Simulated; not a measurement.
Input file for the program:

Input:
```yaml
crystal:
  lattice:
    - [0.0, 3.4913874522, 3.4913874522]
    - [3.4913874522, 0.0, 3.4913874522]
    - [3.4913874522, 3.4913874522, 0.0]
  atoms:
    - { symbol: Mg, position: [0.0, 0.0, 0.0] }
    - { symbol: In, position: [0.25, 0.25, 0.25] }
    - { symbol: Cu, position: [0.6252403651, 0.6252403651, 0.1242789048] }
    - { symbol: Cu, position: [0.1242789048, 0.6252403651, 0.6252403651] }
    - { symbol: Cu, position: [0.6252403651, 0.6252403651, 0.6252403651] }
    - { symbol: Cu, position: [0.6252403651, 0.1242789048, 0.6252403651] }
kpoints:
  mp_grid: { grid: [10, 10, 10] }
hamiltonian:
  xc: r2scan
  pseudopotentials: { kind: paw }
scf:
  occupations: { method: gaussian, width: 0.1 }
relax:
  f_tol: 0.01
  max_steps: 60
  cell: { stress_tol: 0.015 }
output: { eigenvalues: true }
```

Output (shortened):

```
Pseudopotential: Mg, paw, valence charge 10
Pseudopotential: In, paw, valence charge 13
Pseudopotential: Cu, paw, valence charge 19
Functional definition: r2SCAN
Crystal: 6 atoms, lattice volume = 85.119 Å³
Basis set: ecut = 500 eV, 2109 PW (Γ), exchange–correlation on 160×160×160 points (64 copies of the dense FFT grid, shifted against one another)
Bands: 60, of which v1, the nominal top of the filled ones, is band 50 counted from 1 (49 counted from 0)
Symmetry: 24 space group operations
Space group: F-43m (ITA 216), of the structure as read, at distance tolerance 4.4e-5 Å
k-points: 47 of 1000 (time reversal used)
SCF 1 converged in 10 iterations: F = -34063.909006 eV  dr2 = 2.57e-9
relax step   1: F+E_penalty+E_count = -34063.90900598 eV  Δ(F+E_penalty+E_count) = +0.000e0 eV  max|allowed force component| = 7.987e-3 eV/Å  Δτ_max = 0.0000 Å  P = +0.065 GPa  Ω = 85.119 Å³  (10 SCF iters, dr2 threshold 1.00e-7 eV, accepted)
Crystal: 6 atoms, lattice volume = 85.156 Å³
SCF 2 converged in 6 iterations: F = -34063.909011 eV  dr2 = 6.44e-9
relax step   2: F+E_penalty+E_count = -34063.90901058 eV  Δ(F+E_penalty+E_count) = -4.603e-6 eV  max|allowed force component| = 4.761e-3 eV/Å  Δτ_max = 0.0003 Å  P = +0.015 GPa  Ω = 85.156 Å³  energy of the carried Pulay correction = -1.617e-5 eV  (6 SCF …
Crystal: 6 atoms, lattice volume = 85.156 Å³
SCF 3 converged in 7 iterations: F = -34063.909043 eV  dr2 = 1.33e-12
relax step   3: F+E_penalty+E_count = -34063.90904341 eV  Δ(F+E_penalty+E_count) = -3.283e-5 eV  max|allowed force component| = 4.751e-3 eV/Å  Δτ_max = 0.0000 Å  P = +0.015 GPa  Ω = 85.156 Å³  stress off target by 1.51e-2 GPa  SCF on the basis re-selected at …
Crystal: 6 atoms, lattice volume = 85.170 Å³
SCF 4 converged in 6 iterations: F = -34063.909044 eV  dr2 = 5.69e-10
relax step   4: F+E_penalty+E_count = -34063.90904431 eV  Δ(F+E_penalty+E_count) = -9.014e-7 eV  max|allowed force component| = 3.466e-4 eV/Å  Δτ_max = 0.0003 Å  P = -0.003 GPa  Ω = 85.170 Å³  energy of the carried Pulay correction = -5.739e-6 eV  (6 SCF …
Crystal: 6 atoms, lattice volume = 85.170 Å³
SCF 5 converged in 5 iterations: F = -34063.909044 eV  dr2 = 2.68e-12
relax step   5: F+E_penalty+E_count = -34063.90904431 eV  Δ(F+E_penalty+E_count) = -2.474e-10 eV  max|allowed force component| = 3.433e-4 eV/Å  Δτ_max = 0.0000 Å  P = -0.003 GPa  Ω = 85.170 Å³  stress off target by 2.50e-3 GPa  SCF on the basis re-selected at …
SCF converged after 5 iterations
Stability not checked: this state was not tested for a lower state beside it, because too few of the mixer's solves of this state at the end of the SCF gave a …
Free energy (F): -34063.909044 eV
Harris-Foulkes:  -34063.909044 eV  (|F-HF|=2.18e-11)
Internal energy: -34063.897517 eV  (E = F + TS)
E sigma→0 (E₀):  -34063.903281 eV
Entropy (-TS):   -0.011528 eV (-1.921 meV/atom)
Fermi energy:    14.118974 eV
--- Per-component energies (eV) ---
  E_band       = -2007.274097
  E_kinetic    = 1519.734373
  E_local      = -21250.519773  (includes V_loc(G=0)·N_el)
  E_nonlocal   = 2040.160759
  E_hartree    = 9300.276657
  E_xc         = -564.739180
  E_vxc        = -648.399049  (∫ρ·V_xc dr)
  E_paw        = -11190.436767  (= ΣΔE_a)
  E_vpaw       = -2315.690296  (= ΣTr[D̂ρ^β])
  E_aug_tail   = 0.000632  (compensation charges beyond the density's cutoff)
  E_vtau       = 46.885889  (kinetic-family band-sum trace: ∫τ·v_τ [+ j·A + Jᵃ·Aᵃ] dr)
  E_ewald      = -13918.109123
  E_core_change = -0.265094  (= ΣΔE_core)
  E_smearing   = -0.011528  (= −TS)
  E_closure    = 0.000000  (closes the sum)
  Σ components = -34063.909044   (vs F -34063.909044, Δ=0.00e0)
--- Forces (eV/Å), atoms counted from 1 ---
  atom   1  Mg     0.00000000     0.00000000     0.00000000
  atom   2  In     0.00000000     0.00000000     0.00000000
  atom   3  Cu    -0.00034326    -0.00034326     0.00034326
  atom   4  Cu     0.00034326    -0.00034326    -0.00034326
  atom   5  Cu     0.00034326     0.00034326     0.00034326
  atom   6  Cu    -0.00034326     0.00034326    -0.00034326
  max |Σ_I F_I| component: 6.52e-17 eV/Å
--- Stress (GPa, compression-positive) ---
       -0.002501       0.000000       0.000000
        0.000000      -0.002501       0.000000
        0.000000       0.000000      -0.002501
  P = ⅓ Tr σ = -0.0025 GPa (-0.025 kbar)
--- Band table (eV; the first three rows and the last of 47) ---
  k-point 0: bands = ["-102.4639", "-102.4487", "-102.4487", "-102.4487", "-64.6458", "-58.3474", "-58.3086", "-58.3086", "-58.3086", "-58.2971", "-58.2971", "-58.2506", "-58.2506", "-58.2506", "-58.2107", "-58.2107", "-58.2107", "-29.7488", "-29.7488", …
  k-point 1: bands = ["-102.4636", "-102.4490", "-102.4487", "-102.4487", "-64.6459", "-58.3453", "-58.3079", "-58.3077", "-58.3077", "-58.2966", "-58.2966", "-58.2516", "-58.2516", "-58.2506", "-58.2135", "-58.2111", "-58.2111", "-29.7488", "-29.7488", …
  k-point 2: bands = ["-102.4628", "-102.4497", "-102.4487", "-102.4487", "-64.6459", "-58.3396", "-58.3056", "-58.3056", "-58.3055", "-58.2946", "-58.2946", "-58.2547", "-58.2547", "-58.2506", "-58.2217", "-58.2121", "-58.2121", "-29.7488", "-29.7488", …
  k-point 46: bands = ["-102.4565", "-102.4560", "-102.4487", "-102.4487", "-64.6459", "-58.3042", "-58.3036", "-58.2939", "-58.2938", "-58.2770", "-58.2755", "-58.2742", "-58.2723", "-58.2580", "-58.2575", "-58.2210", "-58.2209", "-29.7489", "-29.7488", …
--- Relaxed structure (3 steps of the walk, 3 accepted, 2 SCFs on fresh bases) ---
  F+E_penalty+E_count = -34063.90904431 eV   max|allowed force component| = 3.433e-4 eV/Å   (the final SCF, on the basis selected at the relaxed cell)
  cell:  # Å, volume = 85.1699 Å³
    - [0.0, 3.4920891627601867, 3.4920891627601867]
    - [3.4920891627601867, 0.0, 3.4920891627601867]
    - [3.4920891627601867, 3.4920891627601867, 0.0]
  atoms:
    - { symbol: Mg, position: [0.0, 0.0, 0.0] }
    - { symbol: In, position: [0.25, 0.25, 0.25] }
    - { symbol: Cu, position: [0.6252901459680014, 0.6252901459680014, 0.12412956209599624] }
    - { symbol: Cu, position: [0.12412956209599624, 0.6252901459680014, 0.6252901459680014] }
    - { symbol: Cu, position: [0.6252901459680014, 0.6252901459680014, 0.6252901459680014] }
    - { symbol: Cu, position: [0.6252901459680014, 0.12412956209599624, 0.6252901459680014] }
```

Cost: roughly 4 core-minutes on shared cores.

The workflow started from a Materials Project entry (that database holds measured and hypothetical structures alike); the Crystallography Open Database files this formula in space group No. 216, but the cells were not matched. Whether it is the stable phase at ambient conditions was not checked. The r²SCAN relaxation kept the symmetry of its start; its stability against distortions is not shown here. The run is not spin-polarised. Spin–orbit coupling is left out wherever it is not named.

Potentials: the later of the program's two PAW sets.

The program is a plane-wave DFT code.
